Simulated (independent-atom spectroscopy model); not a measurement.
Calculated thin-foil intensities (RBEB ionisation, xraylib yields and rates) for an ideal detector. Only a fixed set of main lines is modelled (Kα, Kβ; from Sc Lℓ, Lη, Lα, Lβ1-4,6,15, Lγ1-3; from Gd Mα and Mβ, which are rough), and Siegbahn partners within 80 eV are merged at their weighted mean. Lines under 0.5 % are left out. Conditions: 200 keV beam, spectrum up to 20 keV.

Q: Every element of the compound shows at least one peak. Which elements are present, and in what ratio?

| energy (keV) | relative intensity |
| --- | --- |
| 0.525 | 100.0 |
| 1.709 | 97.4 |
| 1.766 | 30.5 |
| 5.177 | 2.2 |
| 5.817 | 0.64 |
| 5.843 | 53.2 |
| 6.438 | 3.5 |
| 6.457 | 23.6 |
| 6.571 | 5.1 |
| 6.617 | 0.51 |
| 6.844 | 8.9 |
| 7.173 | 2.5 |
| 7.484 | 4.1 |
| 7.784 | 2.1 |
| 8.140 | 53.7 |
| 8.428 | 0.61 |
| 9.213 | 4.2 |
| 9.316 | 0.59 |
| 9.343 | 22.6 |
| 9.488 | 5.4 |
| 9.651 | 9.4 |
| 10.895 | 4.2 |
| 11.251 | 2.4 |

In this model the signal per atom, relative to the largest, is 0.293 for the peak at 0.525, 1.00 for the peak at 1.709, 0.547 for the peak at 5.843.

A: Eu₂Ta₂O₇. Assignments: 0.525 O Kα1,2, 1.709 Ta Mα1,2, 1.766 Ta Mβ, 5.177 Eu Lℓ, 5.817 Eu Lη, 5.843 Eu Lα1,2, 6.438 Eu Lβ4, 6.457 Eu Lβ1, 6.571 Eu Lβ3, 6.617 Eu Lβ6, 6.844 Eu Lβ2,15, 7.173 Ta Lℓ, 7.484 Eu Lγ1, 7.784 Eu Lγ2,3, 8.140 Ta Lα1,2, 8.428 Ta Lη, 9.213 Ta Lβ4, 9.316 Ta Lβ6, 9.343 Ta Lβ1, 9.488 Ta Lβ3, 9.651 Ta Lβ2,15, 10.895 Ta Lγ1, 11.251 Ta Lγ2,3. Intensity over signal per atom gives O 100.0/0.293 ≈ 340, Ta 97.4/1.00 ≈ 97, Eu 53.2/0.547 ≈ 97, in the ratio 7 : 2 : 2.
